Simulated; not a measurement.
A geometry of Ru away from equilibrium: step 7 of the relaxation of a generated cell, Ru placed in the AFLOW prototype A_hP4_194_f (as in C). All values below come from PBE (plane waves to 420 eV, PAW, scalar-relativistic). Γ-centred k-mesh 11×11×6 on the run's cell (coarser than for final values), Fermi–Dirac smearing 0.05 eV.

```xyz
4
Lattice="3.7680 0.0000 0.0000 -1.8840 3.2631 0.0000 0.0000 0.0000 6.4678" Properties=species:S:1:pos:R:3 pbc="T T T"
Ru     0.0000     2.1754     0.4189
Ru     1.8840     1.0877     3.6528
Ru     1.8840     1.0877     6.0489
Ru     0.0000     2.1754     2.8150
```

Q: Which atoms carry the largest force, and which way does it point?

A: 0.01 eV/Å, on Ru1, Ru2, Ru3, Ru4 (atoms numbered as listed); on Ru2 its components are (0.00, 0.00, 0.01).

Q: What is the pressure?

A: +3.5 GPa, compression positive.

Q: How far above the relaxed end point is this geometry?

A: 0.01 eV/atom; the path ends in P6₃/mmc (No. 194) (AFLOW prototype A_hP4_194_f (as in C)).

No spin polarisation in the result.

The run could not lower the symmetry of its start; a shaken copy of this end point relaxes with PBE to P6₃/mmc (No. 194), 1.20 eV/atom lower.

The end of the path is a generated cell of Ru: the first start was made by placing the elements on the sites of a structure type, and the end was not matched to a known phase here, so it may be hypothetical. A known form of Ru has the same space group but another cell.
